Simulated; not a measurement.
### Question
NbN (NiAs type, P6_3/mmc) is relaxed with DFT-PBE with PAW potentials. What lattice parameters of the conventional cell result?

### Answer
a = 2.983 Å, c = 5.568 Å.

### Question
Is it a metal or does it have a gap at this level?

### Answer
No gap at this level.

The first step of the workflow began from a Materials Project structure, measured or hypothetical; the Crystallography Open Database files this formula in space group No. 194, but the cells were not matched. It is not the phase usual at ambient conditions (space group No. 225). The cell was relaxed with PBE under the symmetry of its start; its stability against distortions is not shown here. No spin polarisation was allowed. Spin–orbit coupling is left out wherever it is not named.

Potentials: the later of the program's two PAW sets.
